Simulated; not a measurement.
# CaClF: vacancy hop by nudged elastic band

Input:

```yaml
crystal:
  lattice:
    - [7.891966, 0.0, 0.0]
    - [0.0, 7.891966, 0.0]
    - [0.0, 0.0, 6.909017]
  atoms:
    - { symbol: Ca, position: [0.12622683, 0.1236645, 0.19556036] }
    - { symbol: Ca, position: [0.37849444, 0.36934104, 0.80312706] }
    - { symbol: Cl, position: [0.12773115, 0.12441105, 0.64176294] }
    - { symbol: Cl, position: [0.37400812, 0.37471291, 0.36262101] }
    - { symbol: F, position: [0.36902894, 0.12128951, -0.00207767] }
    - { symbol: F, position: [0.12362513, 0.3728176, -0.00364442] }
    - { symbol: Ca, position: [0.12057115, 0.62826987, 0.19741064] }
    - { symbol: Ca, position: [0.3787629, 0.87765667, 0.80604059] }
    - { symbol: Cl, position: [0.12530188, 0.62416971, 0.642831] }
    - { symbol: Cl, position: [0.37515863, 0.87270167, 0.35248825] }
    - { symbol: F, position: [0.37175979, 0.62785395, -0.00469116] }
    - { symbol: F, position: [0.12062353, 0.87430424, 0.0019929] }
    - { symbol: Ca, position: [0.62601334, 0.12643909, 0.19254501] }
    - { symbol: Ca, position: [0.87550557, 0.36991215, 0.80115353] }
    - { symbol: Cl, position: [0.62640157, 0.12628277, 0.64900095] }
    - { symbol: Cl, position: [0.87100952, 0.3786344, 0.35356629] }
    - { symbol: F, position: [0.87184635, 0.13042915, -0.00110444] }
    - { symbol: F, position: [0.62246893, 0.37525823, 0.00157568] }
    - { symbol: Ca, position: [0.62426399, 0.62463214, 0.19585004] }
    - { symbol: Ca, position: [0.87623045, 0.87290058, 0.8005627] }
    - { symbol: Cl, position: [0.62061262, 0.62575747, 0.650143] }
    - { symbol: Cl, position: [0.88118673, 0.87384953, 0.35760741] }
    - { symbol: F, position: [0.87316711, 0.62974009, -0.00050441] }
kpoints:
  mp_grid: { grid: [2, 2, 2] }
magnetization:
  spin_polarized: false
scf:
  occupations: { method: gaussian, width: 0.1 }
hamiltonian:
  pseudopotentials: { kind: paw }
  xc: pbe
basis:
  ecutwfc: 420
neb:
  images: 3
  relax_end_points: true
  climbing: true
  f_tol: 0.05
  max_iterations: 40
  order_check: false
  final_atoms:
    - { symbol: Ca, position: [0.12622683, 0.1236645, 0.19556036] }
    - { symbol: Ca, position: [0.37849444, 0.36934104, 0.80312706] }
    - { symbol: Cl, position: [0.12773115, 0.12441105, 0.64176294] }
    - { symbol: Cl, position: [0.37400812, 0.37471291, 0.36262101] }
    - { symbol: F, position: [0.62378572, -0.1272536, 0.00408591] }
    - { symbol: F, position: [0.12362513, 0.3728176, -0.00364442] }
    - { symbol: Ca, position: [0.12057115, 0.62826987, 0.19741064] }
    - { symbol: Ca, position: [0.3787629, 0.87765667, 0.80604059] }
    - { symbol: Cl, position: [0.12530188, 0.62416971, 0.642831] }
    - { symbol: Cl, position: [0.37515863, 0.87270167, 0.35248825] }
    - { symbol: F, position: [0.37175979, 0.62785395, -0.00469116] }
    - { symbol: F, position: [0.12062353, 0.87430424, 0.0019929] }
    - { symbol: Ca, position: [0.62601334, 0.12643909, 0.19254501] }
    - { symbol: Ca, position: [0.87550557, 0.36991215, 0.80115353] }
    - { symbol: Cl, position: [0.62640157, 0.12628277, 0.64900095] }
    - { symbol: Cl, position: [0.87100952, 0.3786344, 0.35356629] }
    - { symbol: F, position: [0.87184635, 0.13042915, -0.00110444] }
    - { symbol: F, position: [0.62246893, 0.37525823, 0.00157568] }
    - { symbol: Ca, position: [0.62426399, 0.62463214, 0.19585004] }
    - { symbol: Ca, position: [0.87623045, 0.87290058, 0.8005627] }
    - { symbol: Cl, position: [0.62061262, 0.62575747, 0.650143] }
    - { symbol: Cl, position: [0.88118673, 0.87384953, 0.35760741] }
    - { symbol: F, position: [0.87316711, 0.62974009, -0.00050441] }
```

Launch command:

```bash
dft run input.yaml --threads 4 --pin off --max-ram 8192MiB --backend cpu --events-out ev --progress --plain --runs-dir out
```

Origin of the cell: a database entry, scaled a little.

The cell is 2×2×1 cells of CaClF with one F taken out; atom 5 (F) hops into the empty site, 2.81 Å away before the end points are relaxed. All atoms were shaken by about 0.02 Å first.

Output (shortened):

```
Warning: neb: disabling space-group detection — the band's intermediate images generally break the endpoint symmetry, so no spatial operation reduces the k-mesh or symmetrises the density, ex […]
Pseudopotentials: kind: paw
Pseudopotential: Ca, paw, valence charge 10, recommended cutoff 420 eV (normal), Ca.paw
Pseudopotential: Cl, paw, valence charge 7, recommended cutoff 420 eV (normal), Cl.paw
Pseudopotential: F, paw, valence charge 7, recommended cutoff 420 eV (normal), F.paw
Functional definition: PBE
  exchange = pbe_x(kappa = kappa, mu = beta*pi^2/3)
  correlation = pbe_c(beta = beta)
parallel-image band execution: 3 concurrent image workers
NEB image 0
Crystal: 23 atoms, lattice volume = 430.315 Å³
Basis set: ecut = 420 eV, 8447 PW (Γ), exchange–correlation on 108×108×96 points (8 copies of the dense FFT grid, shifted against one another)
[… 9 lines left out …]
Initial density: superposition of atomic densities (neutral atoms: chi_scale 0, normalization atom), corrected by the library's trained network
Functional: x = pbe(κ = 0.804, μ = 0.219515), c = pbe(β = 0.066725)
SCF iter   1: F=—  HF=-28879.127554 eV  Δρ=3.54e-3  dr2=2.46e-1
SCF iter   2: F=—  HF=-28879.083541 eV  Δρ=2.37e-3  dr2=1.10e-1  defer=22
SCF iter   3: F=—  HF=-28879.049632 eV  Δρ=9.50e-4  dr2=3.32e-3  defer=23
[… 3 lines left out …]
SCF iter   7: F=—  HF=-28879.049851 eV  Δρ=1.15e-5  dr2=6.98e-7  defer=130
SCF iter   8: F=—  HF=-28879.049851 eV  Δρ=1.16e-5  dr2=3.77e-7
SCF iter   9: F=-28879.049851 eV  HF=-28879.049851 eV  Δρ=1.67e-6  dr2=1.29e-8
NEB iter   1: max|band force component| = 1.744e0 eV/Å  barrier→ = 1.6931 eV  barrier← = 1.6930 eV  Δτ_max = 0.1547 Å  (52 SCF iters)
NEB iter   2: max|band force component| = 6.301e-1 eV/Å  barrier→ = 1.2538 eV  barrier← = 1.2538 eV  Δτ_max = 0.0762 Å  (31 SCF iters)
NEB iter   3: max|band force component| = 1.888e-1 eV/Å  barrier→ = 1.1640 eV  barrier← = 1.1640 eV  CI = image 2  Δτ_max = 0.0324 Å  (26 SCF iters)
NEB iter   4: max|band force component| = 5.957e-2 eV/Å  barrier→ = 1.1418 eV  barrier← = 1.1418 eV  CI = image 2  Δτ_max = 0.0193 Å  (20 SCF iters)
NEB iter   5: max|band force component| = 1.771e-2 eV/Å  barrier→ = 1.1373 eV  barrier← = 1.1372 eV  CI = image 2  Δτ_max = 0.0000 Å  (19 SCF iters)
--- NEB band (5 images, 5 band iterations, 148 SCF iterations, 53 more in tests of the images' electronic states and relaxations of end points) ---
  forward barrier  = 1.137275 eV
  backward barrier = 1.137238 eV
  lagrangian_above_aufbau_ev (what the smearing adds, to first order; not taken off the barriers): saddle image -0.019693 eV, end points -0.006443 and -0.006441 eV
  climbing image's point = of an order that was not read
  energies are F+E_penalty+E_count in eV, relative to image 0
  image     s (Å)  Δ vs image 0  max|band force component| (eV/Å)
      0    0.0000      0.000000                                 —
      1    0.7274      0.500030                          1.759e-2
  *   2    1.4546      1.137275                          1.657e-2
      3    2.1822      0.499663                          1.771e-2
      4    2.9099      0.000037                                 —
```

The converged band:

```csv
image,path over all atoms (Å),ΔF (eV),F x,y,z (Å)
0,0.00,0.000,2.96,0.98,0.00
1,0.73,0.500,3.43,0.51,0.00
2,1.45,1.137,3.94,0.00,0.00
3,2.18,0.500,4.45,-0.51,0.00
4,2.91,0.000,4.92,-0.98,0.00
```

Highest image (2), forces in eV/Å:

```xyz
23
Lattice="7.892 0.000 0.000 0.000 7.892 0.000 0.000 0.000 6.909" Properties=species:S:1:pos:R:3:forces:R:3 pbc="T T T" image=2
Ca    0.917    0.966    1.406    0.013    0.002   -0.002
Ca    2.976    3.025    5.502   -0.002   -0.014    0.001
Cl    1.007    1.014    4.484    0.008    0.002    0.009
Cl    2.928    2.935    2.423   -0.002   -0.008   -0.009
F     3.942    0.000   -0.001    0.000    0.000    0.000
F     1.025    2.917   -0.001   -0.008    0.008    0.000
Ca    0.995    4.945    1.280   -0.002   -0.002    0.005
Ca    2.857    6.808    5.376   -0.017   -0.016    0.008
Cl    0.924    4.875    4.484   -0.006   -0.006   -0.004
Cl    2.891    6.842    2.516   -0.008   -0.008   -0.008
F     2.987    4.952   -0.022    0.000    0.015    0.010
F     1.001    6.938   -0.022    0.015    0.000    0.010
Ca    5.026    1.085    1.531    0.016    0.017   -0.008
Ca    6.888    2.947    5.627    0.002    0.002   -0.005
Cl    4.992    1.051    4.391    0.008    0.008    0.008
Cl    6.959    3.018    2.424    0.006    0.006    0.004
F     6.882    0.955    0.020   -0.015    0.000   -0.010
F     4.896    2.941    0.020    0.000   -0.015   -0.010
Ca    4.907    4.868    1.406    0.002    0.013   -0.002
Ca    6.966    6.927    5.502   -0.013   -0.002    0.002
Cl    4.955    4.957    4.485    0.002    0.008    0.009
Cl    6.877    6.879    2.423   -0.008   -0.002   -0.009
F     6.859    4.975   -0.001    0.008   -0.008    0.000
```

Barrier of this path: 1.14 eV forwards, 1.14 eV backwards, after 5 band iterations.

Caveats: no moments, though an odd count or open d shells may carry them; the k mesh is coarse if the cell is a metal; a small cell with a neutral vacancy and no spin, whose shape can make like sites unlike; the cell is held at a rescaled volume, and strain moves barriers; the hop was drawn among near neighbours and need not be the easiest path; few images and a loose tolerance, and neither the top nor the ends were tested for their order.

It ran for 120 s on 4 threads of Intel(R) Xeon(R) 6975P-C (Granite Rapids), on a shared host, peak memory 2.1 GiB, from the program's own first density.
